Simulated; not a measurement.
hypothetical Ag (diamond)

```
Ag
1.0
    0.00000     6.03827     6.03827
    3.01914     0.00000     3.01914
    3.01914     3.01914     0.00000
Ag
4
Direct
  0.37500   0.75000   0.75000
  0.87500   0.75000   0.75000
  0.25000   0.50000   0.50000
  0.75000   0.50000   0.50000
```

A phonon eigenvector at L = (0.5, 0.0, 0.0) is frozen into this cell: atom i moves by Q times the vector below, so Q is the largest atomic displacement, in Å. The cell is held. It is one choice among 2 degenerate patterns. (q is in reciprocal vectors of the primitive cell; the cell shown is doubled to hold the pattern.)

| atom | x | y | z |
|---|---|---|---|
| Ag1 | -0.285 | 0.520 | -0.805 |
| Ag2 | 0.285 | -0.520 | 0.805 |
| Ag3 | -0.285 | 0.520 | -0.805 |
| Ag4 | 0.285 | -0.520 | 0.805 |

All values below come from PBEsol (plane waves to 420 eV, PAW, scalar-relativistic). k mesh 13×13×13 (Γ-centred), Fermi-Dirac smearing 0.05 eV. The energy includes the smearing's −TS. With partly filled bands, energies and forces of such displacements shift with the k mesh and the smearing. Ag was placed on the diamond prototype; in this space group it isn't among the measured cells at hand, so it is a hypothetical phase, unless it forms under other conditions; the measured ambient cells at hand have space group No. 225. Ag was relaxed with its symmetry unable to fall. The zero of ΔE is the undisplaced structure. The last digit holds for this mesh only.

| Q (Å) | ΔE (meV/cell) |
|---|---|
| -0.660 | withheld |
| -0.550 | -159.0 |
| -0.440 | -132.7 |
| -0.330 | -92.4 |
| -0.220 | -48.0 |
| -0.110 | -13.2 |
| 0.000 | 0.0 |
| 0.110 | -13.2 |
| 0.220 | -48.0 |
| 0.330 | -92.4 |
| 0.440 | -132.7 |
| 0.550 | -159.0 |
| 0.660 | withheld |

Task: Fit an even polynomial form (powers 2, 4, 6) to the given rows and predict ΔE at Q = -0.660.

Result: Least squares on the 11 given rows: ΔE = (-1114)·Q² + (2698)·Q⁴ + (-2487)·Q⁶, in meV/cell with Q in Å; root-mean-square residual 0.10 meV/cell. At -0.660 the fit gives -178.9 meV/cell; the calculation gives -168.0 meV/cell, so the extrapolation is off by -10.9 meV/cell (6.5 % too deep). The quadratic term alone would give -485.3 meV/cell: it is negative, as the undisplaced cell is unstable along this move.

(For displaced atoms, the force is minus the slope of the energy, and its curvature is a force constant, which sets phonon frequencies.)
